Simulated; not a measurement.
SrO₂ (space group I4/mmm)

```
CELL_PARAMETERS angstrom
     -1.73775     1.73775     3.23088
      1.73775    -1.73775     3.23088
      1.73775     1.73775    -3.23088
ATOMIC_POSITIONS crystal
  Sr 0.00000 0.00000 0.00000
  O  0.38711 0.38711 0.00000
  O  0.61289 0.61289 0.00000
```

These are LDA (plane waves to 420 eV, PAW, scalar-relativistic) values and carry that method's errors. Harmonic phonons by density-functional perturbation theory on a 10×10×10 k mesh, in cm⁻¹; i marks imaginary ones, q is in fractions of the reciprocal vectors of the cell shown, and the three acoustic modes at Γ are left out. The non-analytic (LO-TO) term is not included, so polar modes at Γ have their transverse values. The program warned that its band solver left a few bands short of their tolerance. SrO2 was relaxed with its symmetry unable to fall.

### Question
Does any mode at Γ, N = (0.5, 0.0, 0.0), X = (0.5, 0.5, 0.0), M = (0.5, 0.5, 0.5) come out imaginary?

### Answer
Unstable at this level: the lowest mode is 93i cm⁻¹ at N = (0.5, 0.0, 0.0).

### Question
Predict the phonon wavenumbers at Γ, N = (0.5, 0.0, 0.0), X = (0.5, 0.5, 0.0), M = (0.5, 0.5, 0.5).

### Answer
| q | wavenumbers (cm⁻¹) |
|---|---|
| Γ | 73 (×2), 182, 215 (×2), 968 |
| N = (0.5, 0.0, 0.0) | 93i, 96, 120, 133, 220, 230, 238, 351, 965 |
| X = (0.5, 0.5, 0.0) | 93, 132, 168, 171, 212, 230, 238, 281, 964 |
| M = (0.5, 0.5, 0.5) | 80 (×2), 80 (×2), 158, 248 (×2), 321, 966 |
